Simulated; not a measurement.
The relaxed structure here is a generated cell of Sn: the first start was made by placing the elements on the sites of a structure type, and the end was not matched to a known phase here, so it may be hypothetical. Known forms of Sn include space group No. 141, 227.

The end point of a relaxation of Sn. Level of theory: PBEsol (plane waves to 420 eV, PAW, scalar-relativistic).

```xyz
1
Lattice="3.0314 0.0000 0.0000 0.0000 3.0314 0.0000 0.0000 0.0000 3.0314" Properties=species:S:1:pos:R:3 pbc="T T T"
Sn     1.5157     1.5157     1.5157
```

Problem. Determine the symmetry and give the standard cell with its independent sites.

Solution. Space group Pm-3m (No. 221); a = b = c = 3.0314 Å, α = β = γ = 90.00°

| atom | site | symmetry | x | y | z |
|---|---|---|---|---|---|
| Sn | 1b | m-3m | 0.5000 | 0.5000 | 0.5000 |

This is the AFLOW prototype A_cP1_221_a (A_h).

Problem. Give the shortest distances between elements (the closest pairs, up to four, under 3.6 Å).

Solution. Sn–Sn 3.03 Å.

```json
{
 "volume_per_atom": "27.86 Å³",
 "band_gap": "zero (metallic)",
 "Density of states at the Fermi level": "about 0.83 states/eV/atom (0.05 eV Fermi–Dirac broadening, 15×15×15 k-mesh)"
}
```

No spin polarisation in the result.

The run could not lose the symmetry of its start: the end is stationary, and may be a saddle point rather than a minimum.
